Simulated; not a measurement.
A starting guess for C:

```xyz
8
Lattice="2.1035 -4.3340 0.0000 2.1035 4.3340 0.0000 0.0000 0.0000 2.4860" Properties=species:S:1:pos:R:3 pbc="T T T"
C      1.3435    -0.7953     0.0000
C      2.8635     0.7953     0.0000
C      1.3435     0.7953     0.0000
C      2.8635    -0.7953     0.0000
C      0.7691     1.4573     1.2430
C      3.4379    -1.4573     1.2430
C      0.7691    -1.4573     1.2430
C      3.4379     1.4573     1.2430
```

Problem. What pressure and largest force component does DFT-PBEsol with PAW potentials find here?

Solution. 9.0 GPa and 1.12 eV/Å.

Problem. Cell and atoms are relaxed under the start's symmetry. What changes?

Solution. The volume grows by 1.8 % and the energy changes by -16 meV/atom; space group Cmmm. Structure at the end of this first relaxation, on a 6 × 6 × 10 k-mesh:
```xyz
8
Lattice="2.1162 -4.3608 0.0000 2.1162 4.3608 0.0000 0.0000 0.0000 2.5010" Properties=species:S:1:pos:R:3 pbc="T T T"
C      1.3348    -0.7782     0.0000
C      2.8976     0.7782     0.0000
C      1.3348     0.7782     0.0000
C      2.8976    -0.7782     0.0000
C      0.7834     1.4535     1.2505
C      3.4490    -1.4535     1.2505
C      0.7834    -1.4535     1.2505
C      3.4490     1.4535     1.2505
```

The start of the workflow was typed in or built on a structure type; the Crystallography Open Database copy checked does not list it. It is not the phase usual at ambient conditions (space group No. 194, 227). The cell was relaxed with PBEsol under the symmetry of its start; whether a distortion lowers the energy is not shown.

Potentials: the earlier of the program's two PAW sets. The files were generated under PBE; for other functionals the program regenerates the frozen cores, and for LDA and PBEsol the local potential too.
